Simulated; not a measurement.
fluorite-structured CmSe2

The computed numbers are results of PBEsol, scalar-relativistic (collinear spin) in a plane-wave PAW code at 420 eV, Γ-centred 8×8×8 mesh, 0.05 eV Gaussian smearing. The datasets are the program's generated set soft_2.

```cif
data_structure
_symmetry_space_group_name_H-M 'P 1'
_symmetry_Int_Tables_number 1
_cell_length_a 4.7846
_cell_length_b 4.7846
_cell_length_c 4.7846
_cell_angle_alpha 60.000
_cell_angle_beta 60.000
_cell_angle_gamma 60.000
_cell_volume 77.45
loop_
_atom_site_label
_atom_site_type_symbol
_atom_site_fract_x
_atom_site_fract_y
_atom_site_fract_z
_atom_site_occupancy
Cm1 Cm 0.00000 0.00000 0.00000 1
Se1 Se 0.25000 0.25000 0.25000 1
Se2 Se 0.75000 0.75000 0.75000 1
```

The start was a prototype's sites filled with these elements. The Crystallography Open Database lists the compound in space group P4/nmm, so this is a trial structure.

Magnetic state: ferromagnetic, site spin moments Cm 6.43; Se -0.26 μB.

Problem. Which orbitals carry the states at the Fermi level, and how many states are there?

Solution. Within 0.1 eV of it: Se 4p 72 %, Cm 5f 15 %, Cm 6d 10 % (shares among the projected shells). The Fermi level sits on a steep edge: the density of states is 3.2, 0.9 and 0.8 states/eV per cell at −0.1, 0 and +0.1 eV.

Density of states (tetrahedra, averaged over 0.3 eV; states/eV per cell of 3 atoms; energy in eV from the Fermi level; projections on Löwdin-orthogonalised atomic orbitals, summed over sites):

```tsv
E	total	Se 4p	Cm 5f up	Cm 5f down	Cm 6d up	Cm 6d down
-4.90	0.1	0.0	0.0	0.0	0.0	0.0
-4.60	0.6	0.4	0.0	0.0	0.0	0.0
-4.30	1.0	0.7	0.0	0.0	0.1	0.0
-4.00	1.0	0.7	0.0	0.0	0.0	0.0
-3.70	1.2	0.8	0.0	0.0	0.1	0.1
-3.40	5.0	3.6	0.2	0.0	0.6	0.5
-3.10	4.9	3.5	0.3	0.0	0.4	0.4
-2.80	3.6	2.3	0.6	0.0	0.3	0.2
-2.50	4.2	2.1	1.5	0.0	0.2	0.2
-2.20	6.3	1.2	4.8	0.0	0.1	0.1
-1.90	13.0	1.0	11.7	0.1	0.1	0.1
-1.60	4.2	1.5	2.2	0.1	0.1	0.1
-1.30	2.0	1.3	0.4	0.1	0.0	0.1
-1.00	2.6	1.7	0.5	0.1	0.2	0.1
-0.70	2.9	2.0	0.4	0.2	0.2	0.1
-0.40	4.3	3.1	0.3	0.3	0.3	0.2
-0.10	3.4	2.5	0.2	0.3	0.3	0.1
0.20	0.9	0.7	0.1	0.0	0.1	0.0
0.50	1.1	0.8	0.1	0.0	0.1	0.0
0.80	0.5	0.4	0.1	0.0	0.0	0.0
1.10	0.3	0.2	0.0	0.0	0.0	0.0
1.40	0.7	0.2	0.0	0.4	0.0	0.0
1.70	13.5	0.1	0.0	13.0	0.0	0.2
2.00	6.7	0.3	0.0	6.0	0.1	0.1
2.30	2.4	0.3	0.0	1.8	0.1	0.1
2.60	1.2	0.2	0.0	0.4	0.3	0.1
2.90	1.5	0.1	0.0	0.0	1.1	0.1
3.20	2.4	0.2	0.0	0.0	1.7	0.2
3.50	2.4	0.2	0.0	0.0	1.4	0.5
3.80	2.6	0.2	0.0	0.1	0.8	1.3
4.10	1.4	0.1	0.0	0.0	0.0	1.1
```

Without a U the 5f levels of Cm lie too near the Fermi level, so their share of the states there, and what hangs on it, is overstated. These numbers lack spin–orbit coupling. The run wasn't fully tested for a lower electronic state. Site moments are of spin, integrated over atomic spheres. No antiparallel order was tried.

Time and hardware: the run behind this (3 atoms in its input, 2 SCF iterations) took 14 s of wall time on 4 threads (processor not recorded). The program was a development build.
